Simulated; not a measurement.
Q: AlCr$_{2}$C in space group P6_3/mmc (No. 194; Al on 2d, Cr on 4f, C on 2a) is relaxed with DFT-r²SCAN with PAW potentials. What lattice parameters of the conventional cell result?

A: a = 2.823 Å, c = 12.632 Å.

Q: Give the free coordinates with the occupied sites.

A: In one choice of origin and axes:

```
atom  site  symmetry       x       y       z
----  ----  --------  ------  ------  ------
Al      2d      -6m2  0.6667  0.3333  0.2500
Cr      4f       3m.  0.3333  0.6667  0.0845
C       2a      -3m.  0.0000  0.0000  0.0000
```

Q: Is it a metal or does it have a gap at this level?

A: No gap at this level.

The cell was relaxed with r²SCAN under the symmetry of its start. No spin polarisation was allowed.

Potentials: the later of the program's two PAW sets.
